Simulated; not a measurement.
All numbers below come from an electronic-structure code, DFT PBE, scalar-relativistic, plane waves, PAW. All cells share a 420 eV cutoff and Γ-centred k meshes spaced at most about 0.3 Å⁻¹ (about 0.25 or finer for metals, 2π included). No spin polarisation.

The zero of energy is the elements' standard structures at the same level; no fitted shifts are applied.

These are static total energies at zero pressure. These runs have no spin–orbit coupling, which can matter for Sb.

The competitors are the elements and 4 reference phases of this chemical system (from databases or known types: Ca11Sb10, Ca2Sb, Ca5Sb3, CaSb2), relaxed at the same level; other known phases may be missing.

Task: Propose a crystal containing Ca and Sb that lies within 0.1 eV/atom of the hull of database phases or under it, and is metallic.

Result: CaSb₄, space group C2/m (No. 12), at -0.278 eV/atom against the elements, with no gap on its mesh. Ca is surrounded by 6 Sb at 3.25–3.31 Å, 2 Sb at 3.59 Å and 2 Ca at 4.27 Å; Sb on its first site has 3 Sb at 2.92 Å, 2 Sb at 3.54 Å and 1 Ca at 3.59 Å; Sb on its second site is surrounded by 2 Sb at 2.92 Å, 3 Ca at 3.25–3.31 Å and 2 Sb at 3.61 Å.

```
CELL_PARAMETERS angstrom
5.04544 -2.13273 0.00000
5.04544 2.13273 0.00000
-4.62608 0.00000 7.94212
ATOMIC_POSITIONS crystal
Ca 0.50000 0.50000 0.00000
Sb 0.83253 0.83253 0.41331
Sb 0.70957 0.70957 0.82375
Sb 0.29043 0.29043 0.17625
Sb 0.16747 0.16747 0.58669
```

The lowest competing mixture:

```csv
phase,space group,source,share of atoms,ΔE_f (eV/atom)
Sb,-,element,0.4000,-0.0015
CaSb2,P2_1/m (No. 11),Materials Project,0.6000,-0.621
```

The lowest database cell of Sb (-0.0015) lies slightly below the reference, hence the non-zero entry.

The candidate lies 95 meV/atom above it. The candidate matches no cell in the subsets of the Crystallography Open Database and the Materials Project at hand. It is metastable at best. Whether it is a true minimum wasn't tested by phonons. It holds Sb–Sb chains (shortest 2.92 Å). The answer needn't be unique; the calculation gave this one.
